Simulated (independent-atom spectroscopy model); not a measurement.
Simulated without chemical shifts from Dirac-Slater cross sections, dipole angular factors and TPP-2M paths; analyser transmission is flat. The TPP-2M gap parameter is set to 0, which shortens the paths if the solid is an insulator. Listed are full shells bound by more than 14 eV, with kinetic energy above 150 eV and area above 1 % of the strongest (a doublet is listed only if both partners pass the cuts on binding and kinetic energy, and then whole if its stronger partner passes 1 %); Auger lines and the 2s levels of N, O and F are left out, and shallow levels are bands in real solids. Conditions: photon energy 1253.6 eV, 54.7° between source and analyser; density 8.191 g/cm³.

**Question.** Which composition gives this spectrum?

```tsv
binding energy (eV)	relative intensity
16.9	13.5
17.7	9.4
43.2	3.1
46.3	1.6
73.5	21.0
75.0	1.5
122.9	6.1
280.0	21.6
284.2	14.8
443.9	100.0
451.4	68.4
461.5	14.5
483.3	7.1
586.1	4.8
665.3	45.2
703.2	20.7
827.2	12.6
```

In this model the signal per atom, relative to the largest, is 1.00 for the peak at 443.9, 0.648 for the peak at 280.0.

A. In₄Ru₃
B. In₃Ru₂
C. In₃Ru
D. In₂Ru

**Answer.** C. Assignments: 16.9 In 4d5/2, 17.7 In 4d3/2, 43.2 Ru 4p3/2, 46.3 Ru 4p1/2, 73.5 In 4p, 75.0 Ru 4s, 122.9 In 4s, 280.0 Ru 3d5/2, 284.2 Ru 3d3/2, 443.9 In 3d5/2, 451.4 In 3d3/2, 461.5 Ru 3p3/2, 483.3 Ru 3p1/2, 586.1 Ru 3s, 665.3 In 3p3/2, 703.2 In 3p1/2, 827.2 In 3s. Intensity over signal per atom gives In 100.0/1.00 ≈ 100, Ru 21.6/0.648 ≈ 33, in the ratio 3 : 1.
